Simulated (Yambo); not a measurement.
Yambo run on a free-standing WS₂/MoS₂ heterobilayer (symmetry P3m1, slab cell 28.2 Å high). The wavefunctions are norm-conserving PBE (Quantum ESPRESSO, 80 Ry, without SOC) ones on a 6×6×1 mesh (26 occupied bands); a = b = 3.1546 Å, c = 28.2000 Å, α = β = 90.00°, γ = 120.00°.

Yambo input:

```
rim_cut
gw0
dyson
el_el_corr
HF_and_locXC
ppa
em1d
rim_w
RandQpts= 1000000
RandGvec= 2 Ry
CUTGeo= "slab z"
EXXRLvcs= 80 Ry
VXCRLvcs= 320 Ry
Chimod= "HARTREE"
% BndsRnXp
 3 | 171 |
%
NGsBlkXp= 6 Ry
% LongDrXp
 1.0 | 1.0 | 0.0 |
%
RandGvecW= 1000 mRy
PPAPntXp= 27.2114 eV
% GbndRnge
 1 | 171 |
%
GTermKind= "none"
DysSolver= "n"
ExtendOut
% QPkrange
 1 | 1 | 26 | 26 |
 7 | 7 | 26 | 27 |
%
```

k points by index: 1 = Γ, 7 = K.

The o-*.qp file then holds:

```
#    K-point    Band    Eo [eV]    E [eV]    E-Eo [eV]    Vxc [eV]    Vnlxc [eV]    Sc|Eo [eV]    Sc|E [eV]    dSc/dw|Eo [eV]    Re(Z)    Im(Z)
#
    1    26    0.000000    0.333239    0.333239    -15.51643    -16.16260    1.091558    0.979412    -9.161520    0.748111    -0.002926
    7    26    -0.363639    0.027505    0.391144    -15.31419    -15.69986    0.906029    0.776815    -8.992423    0.751605    -0.002925
    7    27    1.206189    2.214611    1.008422    -17.62959    -13.44133    -2.827124    -3.179843    -9.515119    0.740907    -0.003031
```
(The two width columns are left out.) Convergence of these settings isn't established.

Geometry relaxed with PBE+D3(BJ).
